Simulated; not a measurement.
Data:

MgO (rock salt, Fm-3m), a = b = c = 4.2150 Å, α = β = γ = 90.00°; the cell used has 2 atoms.

This is the PBEsol-relaxed structure.

Task: All from plane-wave PAW PBEsol, unless another level is named. Predict the electronic dielectric constant ε∞ (DFPT).

Result: 3.24.

Task: Predict the static dielectric constant ε0 (ions relaxed, cell fixed).

Result: 10.4.

Task: Predict the Born charges (a third of the trace).

Result: Mg +1.98, O -1.98 e.

The cell was relaxed with PBEsol under the symmetry of its start; phonons on a q-mesh show no instability. The volume moved by -16 % from the start of the relaxation.

Potentials: the earlier of the program's two PAW sets. The files were generated under PBE; for other functionals the program regenerates the frozen cores, and for LDA and PBEsol the local potential too.
